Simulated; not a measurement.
V4GaS8:
```
CELL_PARAMETERS angstrom
      0.00000     4.75361     4.75361
      4.75361     0.00000     4.75361
      4.75361     4.75361     0.00000
ATOMIC_POSITIONS crystal
  V  0.60390 0.60390 0.18831
  V  0.60390 0.18831 0.60390
  V  0.18831 0.60390 0.60390
  V  0.60390 0.60390 0.60390
  Ga 0.00000 0.00000 0.00000
  S  0.86241 0.86241 0.41278
  S  0.86241 0.41278 0.86241
  S  0.41278 0.86241 0.86241
  S  0.86241 0.86241 0.86241
  S  0.36948 0.36948 0.89155
  S  0.36948 0.89155 0.36948
  S  0.89155 0.36948 0.36948
  S  0.36948 0.36948 0.36948
```

Relaxed with PBEsol. Special points in fractions of this cell's reciprocal vectors: Γ (0.000, 0.000, 0.000); X (0.500, 0.000, 0.500); U (0.625, 0.250, 0.625); K (0.375, 0.375, 0.750); L (0.500, 0.500, 0.500); W (0.500, 0.250, 0.750).

### Question
List the band energies nearest the Fermi level at these points for plane-wave PAW PBEsol in the non-magnetic state.

### Answer
In eV from the Fermi level; about four levels below and three above (degenerate sets whole), none deeper than 8.9 eV; points with the same levels are listed once.

```tsv
k	below	above
Γ	-0.95 -0.95 -0.84 -0.84 -0.84	0.08 0.08 0.08
X	-1.02 -0.38 -0.35 -0.22	0.29 0.29 1.07
U	-0.79 -0.41 -0.41 -0.10	0.22 0.25 1.28
L	-1.46 -1.46 -1.01 -0.52 -0.52	0.12 0.12 0.16
W	-0.66 -0.48 -0.37 -0.07	0.19 0.24 1.33
```

Space group F-43m. The first step of the workflow began from a Materials Project structure, measured or hypothetical; the Crystallography Open Database files this formula in space group No. 216, but the cells were not matched. Its standing as an ambient phase is unchecked. The cell was relaxed with PBEsol under the symmetry of its start; whether a distortion lowers the energy is not shown. The workflow began spin-polarised and lost its moments, so these are the levels of a non-magnetic metal, which need not be the lowest state of PBEsol. The real compound has an unpaired spin on each V4 cluster and is a Mott insulator. Spin–orbit coupling is left out wherever it is not named.

Potentials: the later of the program's two PAW sets.
